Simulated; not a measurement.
SrCaS2: two-dimensional strain map

Method: DFT PBE, scalar-relativistic, plane waves, PAW. Settings: plane waves to 420 eV, k-mesh 8×8×6 (Γ-centred), Gaussian smearing 0.05 eV. No spin polarisation. Energies are free energies at this smearing, counted from the undisturbed cell; pressure is positive in compression.

The starting cell (as given, not relaxed at this level; it stands at -0.1 GPa, and it needn't be the usual structure):

```yaml
crystal:
  lattice:
    - [4.17407, 0.00000, 0.00000]
    - [0.00000, 4.17407, 0.00000]
    - [0.00000, 0.00000, 5.90090]
  atoms:
    - { symbol: Sr, position: [0.00000, 0.00000, 0.00000] }
    - { symbol: Ca, position: [0.50000, 0.50000, 0.50000] }
    - { symbol: S, position: [0.00000, 0.00000, 0.50000] }
    - { symbol: S, position: [0.50000, 0.50000, 0.00000] }
```

The cell is strained by p along both x and y and by q along z, fractional coordinates fixed. Points are written (p, q).

Energy above the undisturbed cell in meV/atom (a dash: not computed):

```
 p \ q  -0.050  -0.025  0.000  0.050
-0.050   108.2       ?      ?   67.8
 0.000    27.6       –    0.0   19.4
 0.050    56.5       –   46.3   82.4
```

Q: Fill in the withheld energies.

A: (-0.050, -0.025): 78.3; (-0.050, 0.000): 64.2.

Time and hardware: 10 of the runs behind this (PBE single point; inputs of 4 atoms) took 2.8 to 4.4 s of wall time each (median 3.6 s), on one thread (processor not recorded). The program was a development build.
